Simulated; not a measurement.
ZrTiB$_{4}$:
```yaml
crystal:
  lattice:
    - [3.09070, 0.00000, 0.00000]
    - [0.00000, 3.36755, 0.00000]
    - [0.00000, 0.00000, 5.35009]
  atoms:
    - { symbol: Ti, position: [0.00000, 0.00000, 0.00000] }
    - { symbol: B, position: [0.50000, 0.50000, 0.16136] }
    - { symbol: B, position: [0.00000, 0.50000, 0.32611] }
    - { symbol: Zr, position: [0.50000, 0.00000, 0.50000] }
    - { symbol: B, position: [0.00000, 0.50000, 0.67389] }
    - { symbol: B, position: [0.50000, 0.50000, 0.83864] }
```

Relaxed with PBEsol. Special points in fractions of this cell's reciprocal vectors: Γ (0.000, 0.000, 0.000); X (0.500, 0.000, 0.000); S (0.500, 0.500, 0.000); Y (0.000, 0.500, 0.000); Z (0.000, 0.000, 0.500); U (0.500, 0.000, 0.500); R (0.500, 0.500, 0.500); T (0.000, 0.500, 0.500).

**Question.** List the band energies nearest the Fermi level at these points for plane-wave PAW PBEsol.

**Answer.** In eV from the Fermi level; about four levels below and three above (degenerate sets whole), none deeper than 8.9 eV; points with the same levels are listed once.

```
k                    below           above
-  -----------------------  --------------
Γ  -2.69 -2.52 -2.37 -2.21  1.30 2.39 2.81
X  -3.29 -2.91 -0.79 -0.33  0.17 0.55 0.75
S  -4.16 -3.33 -3.15 -2.20  1.97 3.06 3.20
Y  -2.50 -0.85 -0.73 -0.03  0.04 0.51 0.55
Z  -2.81 -2.62 -2.33 -1.70  1.36 1.51 2.20
U  -3.19 -3.08 -2.58 -2.46  1.37 2.11 2.29
R  -4.39 -3.68 -2.95 -2.01  2.02 3.01 3.83
T  -3.61 -3.56 -1.67 -1.39  1.31 1.56 2.14
```

Space group Pmmm. The start of the workflow was typed in or built on a structure type; neither database checked (COD, Materials Project) lists it. Whether it is the stable phase at ambient conditions was not checked. The PBEsol relaxation kept the symmetry of its start; whether a distortion lowers the energy is not shown. The run is not spin-polarised. Scalar-relativistic: spin–orbit coupling is off unless named, which matters more the heavier the elements.

Potentials: the earlier of the program's two PAW sets. The files were generated under PBE; for other functionals the program regenerates the frozen cores, and for LDA and PBEsol the local potential too.
